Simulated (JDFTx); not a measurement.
System: Nb2C(0001) (P-3m1 bulk; lattice of mp-2318, not re-optimised at this level), 1x1 cell of 5 atoms in 5 planes (Nb outermost, slab composition Nb4C), area 8.58 Å² a face, 7.5 Å between the outermost planes in a cell 23.5 Å high; k mesh 8×8×1, Fermi width 0.01 Ha, no spin polarisation. Whether this polymorph is the ambient one wasn't checked. Neither spin polarisation nor a larger cell was tried.

Level of theory: PBE, GBRV ultrasoft potentials, plane waves to 20/100 Ha; code: JDFTx (a modified build). Vacuum. The outer atoms relax from bulk positions, keeping the cell's symmetry; the lattice is not PBE's own optimum in this code, and that strain can shift the moves by a few hundredths of an ångström. Input:

```
lattice \
  5.9495567177 -2.9747783494 0.0000000000 \
  0.0000000000 5.1524672526 0.0000000000 \
  0.0000000000 0.0000000000 44.4085639287
coords-type Lattice
ion C 0.0000000000 0.0000000000 0.0000000000 0
ion Nb 0.6666666670 0.3333333330 -0.1591473800 1
ion Nb 0.3333333330 0.6666666670 -0.0534317690 0
ion Nb 0.6666666670 0.3333333330 0.0534317690 0
ion Nb 0.3333333330 0.6666666670 0.1591473800 1
ion-species pseudo/c_pbe_v1.2.upf
ion-species pseudo/nb_pbe_v1.upf
elec-cutoff 20 100
elec-ex-corr gga-PBE
coulomb-interaction Slab 001
coulomb-truncation-embed 0 0 0
kpoint-folding 8 8 1
elec-smearing Fermi 0.01
lcao-params 10
elec-n-bands 40
electronic-scf nIterations 100 energyDiffThreshold 1e-07
ionic-minimize nIterations 10 energyDiffThreshold 1e-5 knormThreshold 4e-4
dump-name vac.$VAR
dump End State Ecomponents EigStats BandEigs Forces ElecDensity IonicPositions Fillings Kpoints Dtot
```

Task: How far do the free atoms of the upper face move along the normal, and how much energy is released?

Result: Nb (atom 5) -0.08 Å (positive: outward). The free energy falls by 0.040 eV per cell, 37 mJ/m².
